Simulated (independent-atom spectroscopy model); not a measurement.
## X-ray reflectivity of BN / HfO₂ / TiO₂ / SrTiO₃

Simulated: specular X-ray reflectivity by Parratt recursion with Névot-Croce roughness and Henke factors; no beam divergence or background; θ is the grazing angle of incidence, not 2θ. Photon energy 17479.3 eV; layers from the top.

| layer | density (g/cm³) | thickness (nm) | roughness of its top (nm) |
| --- | --- | --- | --- |
| BN | 1.98 | 3.63 | 0.57 |
| HfO₂ | 8.25 | 39.4 | 0.5 |
| TiO₂ | 4.2 | 9.73 | 0.69 |
| SrTiO₃ | 5.12 | substrate | 0.78 |

```tsv
θ (°)	log₁₀ R
0.06	-0.01
0.07	-0.02
0.08	-0.02
0.09	-0.02
0.1	-0.03
0.11	-0.03
0.12	-0.04
0.13	-0.05
0.14	-0.07
0.15	-0.09
0.16	-0.13
0.17	-0.23
0.18	-0.56
0.19	-0.76
0.2	-1.25
0.21	-1.24
0.22	-1.37
0.23	-1.91
0.24	-1.85
0.25	-1.77
0.26	-2.07
0.27	-2.63
0.28	-2.37
0.29	-2.17
0.3	-2.38
0.31	-3.12
0.32	-2.90
0.33	-2.46
0.34	-2.51
0.35	-3.03
0.36	-3.44
0.37	-2.79
0.38	-2.66
0.39	-2.90
0.4	-3.40
0.41	-3.20
0.42	-2.90
0.43	-2.89
0.44	-3.12
0.45	-3.42
0.46	-3.26
0.47	-3.03
0.48	-3.04
0.49	-3.30
0.5	-3.60
0.51	-3.32
0.52	-3.14
0.53	-3.24
0.54	-3.62
0.55	-3.70
```

The reflectivity stays below one half from 0.18° on. Away from its ends the grid shows 7 minima deeper than 0.02 in log₁₀ R, and log₁₀ R is -3.7 at 0.55°. Above the critical angle this step would barely resolve the fastest fringes.
